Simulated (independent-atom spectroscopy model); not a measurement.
## Electron backscattering and penetration of V₃Si₂Mo₃

Material: V₃Si₂Mo₃, density 7.551 g/cm³ (from a DFT-relaxed cell). Monte Carlo simulation with 6000 electron tracks, free-atom Dirac elastic cross sections and the Joy-Luo stopping power; no straggling, secondaries or channelling.

Beam tilt 0° from the normal.

| beam (keV) | backscatter coefficient | mean exit energy / beam energy | depth holding 99 % of tracks (nm) | median deposition depth (nm) | radius holding 90 % of exits (nm) |
| --- | --- | --- | --- | --- | --- |
| 2 | 0.32 | 0.68 | 35 | 10 | 16 |
| 10 | 0.31 | 0.69 | 390 | 120 | 220 |
| 30 | 0.32 | 0.70 | 2400 | 750 | 1400 |

Run: 1.0 s of CPU time on 1 thread of Intel(R) Xeon(R) Processor @ 2.60GHz (shared host), peak memory 0.87 GiB.
